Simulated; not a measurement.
Starting cell, SnS (rock salt):

```yaml
crystal:
  lattice:
    - [0.00000, 5.84874, 5.84874]
    - [2.92437, 0.00000, 2.92437]
    - [2.92437, 2.92437, 0.00000]
  atoms:
    - { symbol: Sn, position: [0.25000, 0.50000, 0.50000] }
    - { symbol: Sn, position: [0.75000, 0.50000, 0.50000] }
    - { symbol: S, position: [0.00000, 0.00000, 0.00000] }
    - { symbol: S, position: [0.50000, 0.00000, 0.00000] }
```

A phonon eigenvector at L = (0.5, 0.0, 0.0) is frozen into this cell: atom i moves by Q times the vector below, so Q is the largest atomic displacement, in Å. The cell is held. (q is in reciprocal vectors of the primitive cell; the cell shown is doubled to hold the pattern.)

```json
[
 {"atom": "Sn1", "x": "-0.577", "y": "0.577", "z": "0.577"},
 {"atom": "Sn2", "x": "0.577", "y": "-0.577", "z": "-0.577"}
]
```

Atoms not listed stay in place.

These are PBE (plane waves to 420 eV, PAW, scalar-relativistic) values and carry that method's errors. k mesh 5×10×10 (Γ-centred), Fermi-Dirac smearing 0.05 eV. Energies are smeared free energies. With partly filled bands, energies and forces of such displacements shift with the k mesh and the smearing. At this level the filled and empty bands of SnS come within about 0.03 eV of each other. SnS was relaxed with its symmetry unable to fall, and this rock-salt cell is a saddle, not a minimum: it has imaginary phonons at Γ and X, though not at L. The relaxation of SnS began in P3_121 and ended in this group. This is one of several known forms of SnS; the measured ambient cells at hand have space group No. 62. The zero of ΔE is the undisplaced structure. The last digit holds for this mesh only.

```json
[
 {"Q (Å)": "-0.180", "ΔE (meV/cell)": "265.4"},
 {"Q (Å)": "-0.150", "ΔE (meV/cell)": "185.0"},
 {"Q (Å)": "-0.120", "ΔE (meV/cell)": "118.7"},
 {"Q (Å)": "-0.090", "ΔE (meV/cell)": "withheld"},
 {"Q (Å)": "-0.060", "ΔE (meV/cell)": "29.8"},
 {"Q (Å)": "-0.030", "ΔE (meV/cell)": "7.5"},
 {"Q (Å)": "0.000", "ΔE (meV/cell)": "0.0"},
 {"Q (Å)": "0.030", "ΔE (meV/cell)": "7.5"},
 {"Q (Å)": "0.060", "ΔE (meV/cell)": "29.8"},
 {"Q (Å)": "0.090", "ΔE (meV/cell)": "withheld"},
 {"Q (Å)": "0.120", "ΔE (meV/cell)": "118.7"},
 {"Q (Å)": "0.150", "ΔE (meV/cell)": "185.0"},
 {"Q (Å)": "0.180", "ΔE (meV/cell)": "265.4"}
]
```

**Question.** Fit an even polynomial form (powers 2, 4) to the given rows and predict ΔE at Q = 0.090.

**Answer.** Least squares on the 11 given rows: ΔE = (8288)·Q² + (-2972)·Q⁴, in meV/cell with Q in Å; root-mean-square residual 0.03 meV/cell. At 0.090 the fit gives 66.9 meV/cell; the calculation gives 66.9 meV/cell, the same to the digits shown. The quadratic term alone would give 67.1 meV/cell.

(For displaced atoms, the force is minus the slope of the energy, and its curvature is a force constant, which sets phonon frequencies.)
